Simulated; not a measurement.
According to plane-wave PAW PBEsol, RuRhN2 in the trigonal phase (R-3m; Ru on 3b, Rh on 3a, N on 6c) relaxes to a = 2.758 Å, c = 19.168 Å. Ru has 6 nearest neighbours from 2.04 Å (octahedral); Rh has 2 nearest neighbours from 1.91 Å (linear). Against the elements it lies at 0.35 eV/atom, with no fitted shifts.

Electronic character: metallic (no gap). The state found is only weakly spin-polarised, with a residual moment of 0.13 μB per formula unit.

The start of the workflow was typed in or built on a structure type; neither database checked (COD, Materials Project) lists it. Its standing as an ambient phase is unchecked. The cell was relaxed with PBEsol under the symmetry of its start; its stability against distortions is not shown here. The workflow began spin-polarised; a residual moment this small can depend on the k-mesh and smearing. Its formation energy is positive at this level, so the cell may be metastable or incomplete. The references are the lowest solids computed at this level, not always the standard phases (solids in place of the gases). Scalar-relativistic: spin–orbit coupling is off unless named, which matters more the heavier the elements.

Potentials: the earlier of the program's two PAW sets. The files were generated under PBE; for other functionals the program regenerates the frozen cores, and for LDA and PBEsol the local potential too.
